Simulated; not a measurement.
Input:

Input:
```yaml
crystal:
  lattice:
    - [0.0, 2.0176488195, 2.0176488195]
    - [2.0176488195, 0.0, 2.0176488195]
    - [2.0176488195, 2.0176488195, 0.0]
  atoms:
    - { symbol: Al, position: [0.5, 0.5, 0.5] }
    - { symbol: N, position: [0.0, 0.0, 0.0] }
kpoints:
  mp_grid: { grid: [12, 12, 12] }
basis: { xc_grid: 2 }
hamiltonian:
  xc: pbe
  dispersion: d3bj
  pseudopotentials: { kind: paw }
scf:
  occupations: { method: gaussian, width: 0.01 }
relax:
  f_tol: 0.01
  max_steps: 60
  cell: { stress_tol: 0.03 }
output: { eigenvalues: true }
```

Output (shortened):

```
Pseudopotential: Al, paw, valence charge 3
Pseudopotential: N, paw, valence charge 5
Functional definition: PBE
Crystal: 2 atoms, lattice volume = 16.427 Å³
Basis set: ecut = 420 eV, 331 PW (Γ), exchange–correlation on 40×40×40 points (8 copies of the dense FFT grid, shifted against one another)
Bands: 8, of which v1, the nominal top of the filled ones, is band 4 counted from 1 (3 counted from 0)
Symmetry: 48 space group operations
Space group: Fm-3m (ITA 225), of the structure as read, at distance tolerance 2.5e-5 Å
k-points: 72 of 1728
SCF iter   1: F=—  HF=-924.591201 eV  |F-HF|=—  |Δ(HF+E_count)|=         —  Δρ=1.33e-3  dr2=1.01e-4  ethr=1.77e-3  ⟨swp⟩=4.8  Hψ=4024  notcnv=0
preconditioner: auto → none
SCF iter   2: F=—  HF=-924.591269 eV  |F-HF|=—  |Δ(HF+E_count)|=   6.86e-5  Δρ=7.11e-4  dr2=2.28e-5  ethr=1.26e-6  ⟨swp⟩=2.0  Hψ=1724  notcnv=0
SCF iter   3: F=—  HF=-924.591330 eV  |F-HF|=—  |Δ(HF+E_count)|=   6.02e-5  Δρ=2.42e-4  dr2=6.28e-6  ethr=2.85e-7  ⟨swp⟩=2.5  Hψ=843  notcnv=0
iter 4 did not close the SCF: its close was put off for the readings that it lacked (scf_convergence_deferred on its scf_iter line)
SCF iter   4: F=-924.591332 eV  HF=-924.591332 eV  |F-HF|=1.04e-9  |Δ(HF+E_count)|=   2.44e-6  Δρ=1.78e-5  dr2=2.31e-8  ethr=7.85e-8  ⟨swp⟩=2.3  Hψ=829  notcnv=0
iter 5 did not close the SCF: its close was put off for the readings that it lacked (scf_convergence_deferred on its scf_iter line)
SCF iter   5: F=-924.591332 eV  HF=-924.591332 eV  |F-HF|=2.06e-9  |Δ(HF+E_count)|=   6.69e-9  Δρ=5.27e-6  dr2=1.34e-9  ethr=2.89e-10  ⟨swp⟩=2.5  Hψ=847  notcnv=0
SCF iter   6: F=-924.591332 eV  HF=-924.591332 eV  |F-HF|=1.21e-11  |Δ(HF+E_count)|=   2.29e-9  Δρ=4.22e-7  dr2=1.22e-11  ethr=1.68e-11  ⟨swp⟩=1.7  Hψ=1823  notcnv=0
SCF 1 converged in 6 iterations: F = -924.591332 eV  dr2 = 1.22e-11
relax step   1: F+E_penalty+E_count = -924.59133208 eV  Δ(F+E_penalty+E_count) = +0.000e0 eV  max|allowed force component| = 0.0 eV/Å  Δτ_max = 0.0000 Å  P = +0.002 GPa  Ω = 16.427 Å³  (6 SCF iters, dr2 threshold 1.00e-7 eV, accepted)
Crystal: 2 atoms, lattice volume = 16.427 Å³
iter 1 solved again at ethr=6.27e-9 eV; its pass at ethr=3.10e-3 eV (dr2=5.02e-7 eV) is discarded
SCF iter   1: F=—  HF=-924.591321 eV  |F-HF|=—  |Δ(HF+E_count)|=         —  Δρ=3.47e-6  dr2=1.26e-9  ethr=6.27e-9  ⟨swp⟩=3.2  Hψ=5995  notcnv=0
preconditioner: auto → none
SCF iter   2: F=—  HF=-924.591332 eV  |F-HF|=—  |Δ(HF+E_count)|=   1.11e-5  Δρ=3.30e-6  dr2=1.40e-9  ethr=1.58e-11  ⟨swp⟩=2.3  Hψ=916  notcnv=0
SCF iter   3: F=—  HF=-924.591332 eV  |F-HF|=—  |Δ(HF+E_count)|=  3.25e-10  Δρ=1.47e-6  dr2=2.28e-10  ethr=1.58e-11  ⟨swp⟩=1.9  Hψ=734  notcnv=0
SCF iter   4: F=—  HF=-924.591332 eV  |F-HF|=—  |Δ(HF+E_count)|=  7.05e-12  Δρ=8.26e-7  dr2=6.19e-11  ethr=2.85e-12  ⟨swp⟩=1.0  Hψ=576  notcnv=0
SCF iter   5: F=-924.591332 eV  HF=-924.591332 eV  |F-HF|=0.00e0  |Δ(HF+E_count)|=  1.93e-11  Δρ=5.08e-8  dr2=2.23e-13  ethr=1.00e-12  ⟨swp⟩=3.4  Hψ=2279  notcnv=0
SCF 2 converged in 5 iterations: F = -924.591332 eV  dr2 = 2.23e-13
relax step   2: F+E_penalty+E_count = -924.59133208 eV  Δ(F+E_penalty+E_count) = -2.046e-12 eV  max|allowed force component| = 0.0 eV/Å  Δτ_max = 0.0000 Å  P = +0.002 GPa  Ω = 16.427 Å³  stress off target by 2.38e-3 GPa  SCF on the basis re-selected at this …
basis re-selected at this cell: Δ(F+E_penalty+E_count) = -2.046e-12 eV, ΔP =  0.000 GPa vs the last step
the relaxation is at rest under the 48 symmetry operations that the run kept from its start: a minimum is not shown …
SCF converged after 5 iterations
Stability not checked: this state was not tested for a lower state beside it, because too few of the mixer's solves of this state at the end of the SCF gave a …
Free energy (F): -924.591332 eV
Harris-Foulkes:  -924.591332 eV  (|F-HF|=0.00e0)
Internal energy: -924.591332 eV  (E = F + TS)
E sigma→0 (E₀):  -924.591332 eV
Fermi energy:    13.657026 eV
--- Per-component energies (eV) ---
  E_band       = 39.379060
  E_kinetic    = 163.337194
  E_local      = -168.616248  (includes V_loc(G=0)·N_el)
  E_nonlocal   = 54.305726
  E_hartree    = 61.717812
  E_xc         = -103.301260
  E_vxc        = -110.056779  (∫ρ·V_xc dr)
  E_paw        = -594.889154  (= ΣΔE_a)
  E_vpaw       = -23.026548  (= ΣTr[D̂ρ^β])
  E_aug_tail   = 0.000097  (compensation charges beyond the density's cutoff)
  E_ewald      = -336.461702
  E_disp       = -0.683796  (pairwise vdW)
  E_smearing   =  0.000000  (= −TS)
  E_closure    = 0.000000  (closes the sum)
  Σ components = -924.591332   (vs F -924.591332, Δ=0.00e0)
  [band-id]    e_kinetic+e_local+e_nonlocal+2·e_hartree+e_vxc+e_vpaw+e_augmentation_tail = 39.379065   (vs E_band 39.379060, Δ=5.51e-6)
--- Forces (eV/Å), atoms counted from 1 ---
  atom   1  Al     0.00000000     0.00000000     0.00000000
  atom   2  N      0.00000000     0.00000000     0.00000000
  max |Σ_I F_I| component: 0.0 eV/Å
--- Stress (GPa, compression-positive) ---
        0.002384       0.000000       0.000000
        0.000000       0.002384       0.000000
        0.000000       0.000000       0.002384
  P = ⅓ Tr σ = 0.0024 GPa (0.024 kbar)
--- Band table (eV; the first three rows and the last of 72) ---
  k-point 0: bands = ["-6.2768", "11.3137", "11.3137", "11.3137", "17.0660", "23.4419", "23.4419", "23.4419"]
  k-point 1: bands = ["-6.1334", "10.5799", "11.2260", "11.2260", "17.5318", "22.7579", "23.6637", "23.6637"]
  k-point 2: bands = ["-5.7120", "8.9160", "10.9999", "10.9999", "18.2193", "22.0728", "24.0065", "24.0065"]
  k-point 71: bands = ["-1.8570", "5.5877", "5.5877", "7.3938", "19.4907", "22.0520", "22.0520", "23.6607"]
--- Relaxed structure (1 steps of the walk, 1 accepted, 1 SCFs on fresh bases) ---
  F+E_penalty+E_count = -924.59133208 eV   max|allowed force component| = 0.0 eV/Å   (the final SCF, on the basis selected at the relaxed cell)
  cell:  # Å, volume = 16.4273 Å³
    - [0.0, 2.0176488195, 2.0176488195]
    - [2.0176488195, 0.0, 2.0176488195]
    - [2.0176488195, 2.0176488195, 0.0]
  atoms:
    - { symbol: Al, position: [0.5, 0.5, 0.5] }
    - { symbol: N, position: [0.0, 0.0, 0.0] }
```

Cost: around 2.7 core-seconds (rough) on shared cores.

This is a known high-pressure phase of the composition, computed here at zero pressure and temperature. The cell was relaxed with PBE+D3(BJ) under the symmetry of its start; whether a distortion lowers the energy is not shown.

Potentials: the later of the program's two PAW sets.

The program is a plane-wave DFT code.
